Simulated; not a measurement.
An input:

Input:
```yaml
crystal:
  lattice:
    - [-3.006790662, 3.006790662, 2.4460270113]
    - [3.006790662, -3.006790662, 2.4460270113]
    - [3.006790662, 3.006790662, -2.4460270113]
  atoms:
    - { symbol: Ta, position: [0.3396711819, 0.1603288181, 0.5] }
    - { symbol: Ta, position: [0.6603288181, 0.8396711819, 0.5] }
    - { symbol: Ta, position: [0.1603288181, 0.6603288181, 0.8206576362] }
    - { symbol: Ta, position: [0.8396711819, 0.3396711819, 0.1793423638] }
    - { symbol: Be, position: [0.75, 0.75, 0.0] }
    - { symbol: Be, position: [0.25, 0.25, 0.0] }
kpoints:
  mp_grid: { grid: [11, 11, 11] }
hamiltonian:
  xc: r2scan
  pseudopotentials: { kind: paw }
scf:
  occupations: { method: gaussian, width: 0.1 }
relax:
  f_tol: 0.01
  max_steps: 60
  cell: { stress_tol: 0.015 }
output: { eigenvalues: true }
```

**Question.** How many symmetry operations and irreducible k-points will the run report?

**Answer.** 16 operations, 126 of 1331 k-points.

**Question.** With a cutoff of 500 eV, how many plane waves at Γ?

**Answer.** 2209.

It took about 2.7 core-minutes (a rough figure) on shared server cores.

Space group I4/mcm. The workflow started from a Materials Project entry (that database holds measured and hypothetical structures alike); the Crystallography Open Database copy checked does not list it. Whether it is the stable phase at ambient conditions was not checked. The r²SCAN relaxation kept the symmetry of its start; its stability against distortions is not shown here. The run is not spin-polarised. Spin–orbit coupling is left out wherever it is not named.

Potentials: the later of the program's two PAW sets.

The program is a plane-wave DFT code.
